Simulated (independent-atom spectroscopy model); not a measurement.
**Er₃Ru: photoelectron survey**

Material: Er₃Ru, density 9.701 g/cm³ (from a DFT-relaxed cell). Peak areas are calculated for a homogeneous solid (computed cross sections, dipole angular factors, TPP-2M paths, tabulated binding energies of the elements, no chemical shifts). The TPP-2M gap parameter is set to 0, which shortens the paths if the solid is an insulator. Listed are full shells bound by more than 14 eV, with kinetic energy above 150 eV and area above 1 % of the strongest (a doublet is listed only if both partners pass the cuts on binding and kinetic energy, and then whole if its stronger partner passes 1 %); Auger lines and the 2s levels of N, O and F are left out, and shallow levels are bands in real solids.

Conditions: photon energy 1486.7 eV, 45° between source and analyser.

```
binding energy (eV)  assignment  relative intensity
               24.7    Er 5p3/2                 4.7
               31.4    Er 5p1/2                 2.3
               43.2    Ru 4p3/2                 2.8
               46.3    Ru 4p1/2                 1.5
               50.6       Er 5s                 2.3
               75.0       Ru 4s                 1.3
              167.6       Er 4d               100.0
              280.0    Ru 3d5/2                18.3
              284.2    Ru 3d3/2                12.6
              320.2    Er 4p3/2                30.9
              366.2    Er 4p1/2                13.4
              449.8       Er 4s                10.2
              461.5    Ru 3p3/2                14.3
              483.3    Ru 3p1/2                 7.2
              586.1       Ru 3s                 4.7
```
